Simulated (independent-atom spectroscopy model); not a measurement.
# LaP₅: calculated X-ray and electron spectroscopy data

Density 3.839 g/cm³ (from a cell in the Crystallography Open Database); formula mass 294 g/mol; mass fractions La 47.3 %, P 52.7 %.

**X-ray optical constants.** Computed refractive index n = 1 − δ + iβ (Henke tables, independent atoms, no near-edge structure). The attenuation length counts photoabsorption alone, and no critical angle is given where β exceeds 0.3 δ.

```tsv
hν (eV)	δ	β	attenuation length (μm)	critical angle (°)
73.7	2.874e-02	5.129e-03	0.261	13.7
91.84	1.244e-02	3.633e-03	0.296	9.04
183.3	8.524e-03	7.701e-03	0.0699	–
1253.6	3.709e-04	1.102e-04	0.714	1.56
3410	5.956e-05	8.613e-06	3.36	0.625
3780	4.860e-05	5.937e-06	4.40	0.565
6403.8	1.683e-05	2.282e-06	6.75	0.332
8047.8	1.107e-05	1.001e-06	12.2	0.270
17479.3	2.351e-06	5.504e-08	103	0.124
```

The total electron density is 1.04 per Å³.

**Electron mean free paths.** Calculated: TPP-2M for λ, Dirac partial waves of free atoms for elastic scattering, and the effective attenuation length L = λ(1 − 0.738 ω), ω being the single-scattering albedo. The TPP-2M gap parameter is set to 0, which shortens the paths if the solid is an insulator. Both formulas are extrapolated above 2 keV.

TPP-2M valence count per formula unit: 34; free-electron plasmon energy 19.2 eV.

| energy (eV) | inelastic λ (nm) | elastic (nm) | transport (nm) | albedo | attenuation length (nm) |
| --- | --- | --- | --- | --- | --- |
| 100 | 0.514 | 0.309 | 0.878 | 0.369 | 0.374 |
| 200 | 0.707 | 0.455 | 1.54 | 0.315 | 0.543 |
| 208 | 0.723 | 0.465 | 1.60 | 0.312 | 0.557 |
| 500 | 1.28 | 0.747 | 3.94 | 0.245 | 1.05 |
| 700 | 1.63 | 0.908 | 5.86 | 0.217 | 1.37 |
| 1400 | 2.77 | 1.40 | 14.4 | 0.161 | 2.44 |
| 2000 | 3.68 | 1.77 | 23.5 | 0.135 | 3.31 |
| 2900 | 4.98 | 2.28 | 40.2 | 0.110 | 4.57 |

**Photoelectron survey.** Simulated survey. Each area is atoms × Dirac-Hartree-Slater cross section × dipole angular factor (unpolarised light) × TPP-2M mean free path, with flat transmission and tabulated elemental binding energies, so there are no chemical shifts. The TPP-2M gap parameter is set to 0, which shortens the paths if the solid is an insulator. The tabulated P 2p energy lies about 5 eV above that of elemental phosphorus, near the values of phosphates. At this photon energy non-dipole terms are ignored and TPP-2M is extrapolated. Listed are full shells bound by more than 14 eV, with kinetic energy above 150 eV and area above 1 % of the strongest (a doublet is listed only if both partners pass the cuts on binding and kinetic energy, and then whole if its stronger partner passes 1 %); Auger lines and the 2s levels of N, O and F are left out, and shallow levels are bands in real solids.

Conditions: photon energy 2984.3 eV, 45° between source and analyser.

Peaks as binding energy (eV) (assignment, relative intensity): 16.2 (P 3s, 1.4), 16.8 (La 5p3/2, 1.6), 19.3 (La 5p1/2, 0.89), 102.5 (La 4d5/2, 8.9), 105.3 (La 4d3/2, 6.2), 135.3 (P 2p3/2, 6.2), 136.2 (P 2p1/2, 3.2), 189.3 (P 2s, 15.1), 196.0 (La 4p3/2, 10.2), 205.8 (La 4p1/2, 5.4), 274.7 (La 4s, 4.5), 836.0 (La 3d5/2, 43.3), 853.0 (La 3d3/2, 30.3), 1128.0 (La 3p3/2, 35.2), 1209.0 (La 3p1/2, 17.6), 1362.0 (La 3s, 11.6), 2145.5 (P 1s, 100.0).
